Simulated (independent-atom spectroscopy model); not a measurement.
Calculated: angle-resolved photoelectron peak ratio of a uniform film on a substrate, with effective attenuation lengths from TPP-2M inelastic mean free paths (nominal band gaps) corrected for elastic scattering by the single-scattering albedo, Dirac-Hartree-Slater cross sections, magic-angle geometry in the dipole approximation. Angles are from the surface normal. Film BaTiO₃ (5.45 g/cm³) on SiO₂ (2.2 g/cm³), photon energy 9251.7 eV, peaks Ba 2p3/2 (film) and Si 1s (substrate).

Attenuation lengths: 5.44 nm for the film peak in the film, 9.36 nm for the substrate peak in the film and 15.2 nm in the substrate.

Question: The model is R = R∞·[1 − exp(−d/(L_f cos θ))]/exp(−d/(L_s cos θ)), with L_f and L_s the lengths of the film and substrate peaks in the film, and R∞ = 2.439 the ratio of the two bulk signals. How thick is the film?

```
emission angle (°)  film/substrate ratio
                 0                 0.167
                10                 0.169
                20                 0.178
                30                 0.193
                40                 0.218
                45                 0.236
                50                 0.260
                55                 0.292
```

Answer: d = 0.37 nm. At normal emission 1 − exp(−d/L_f) = 0.0657 and exp(−d/L_s) = 0.961, which gives R ≈ 0.167.
